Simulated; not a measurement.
Relaxed-ion elastic tensor of PbI2 (CdI2 type, P-3m1) in GPa (Voigt order), r²SCAN+D4 in a plane-wave PAW code; density 5.88 g/cm³, 43.43 Å³ per atom.

|  | 1 | 2 | 3 | 4 | 5 | 6 |
|---|---|---|---|---|---|---|
| 1 | 26.5 | 8.2 | 7.1 | -2.6 | 0.0 | 0.0 |
| 2 | 8.2 | 26.5 | 7.1 | 2.6 | 0.0 | 0.0 |
| 3 | 7.1 | 7.1 | 15.2 | 0.0 | 0.0 | 0.0 |
| 4 | -2.6 | 2.6 | 0.0 | 5.0 | 0.0 | 0.0 |
| 5 | 0.0 | 0.0 | 0.0 | 0.0 | 5.0 | -2.6 |
| 6 | 0.0 | 0.0 | 0.0 | 0.0 | -2.6 | 9.2 |

Is the crystal mechanically stable?

Yes: the smallest eigenvalue of C is 3.8 GPa.

Work out the Voigt, Reuss and Hill averages.

K_V = 12.6, K_R = 11.6, K_H = 12.1; G_V = 6.9, G_R = 5.6, G_H = 6.2 GPa.

Give Young's modulus, Poisson's ratio, Pugh's ratio and the universal anisotropy index.

E = 9KG/(3K + G) = 15.9 GPa; ν = 0.28; K/G = 1.94 (ductile by the Pugh limit of 1.75); A_U = 5G_V/G_R + K_V/K_R − 6 = 1.28.

Estimate the sound speeds and the Debye temperature.

v_l = √((K + 4G/3)/ρ) = 1860 m/s, v_t = √(G/ρ) = 1030 m/s, mean 1150 m/s; Θ = (h/k)(3n/4πV)^(1/3) v_m = 97.1 K.

Solve the Christoffel equation for the three sound speeds along x, y, z.

Eigenvalues of C_ijkl n_j n_l equal ρv². In km/s, slowest first: x 0.80, 1.33, 2.12; y 0.90, 1.25, 2.13; z 0.92, 0.92, 1.61.

How much does each axis shrink under pressure?

Linear compressibilities β_i = Σ_j S_ij (j = 1 to 3): x 19, y 19, z 48 per TPa.

The r²SCAN+D4 relaxation kept the symmetry of its start; of distortions, only those at the zone centre were tested. Spin–orbit coupling is left out wherever it is not named.

Potentials: the later of the program's two PAW sets.
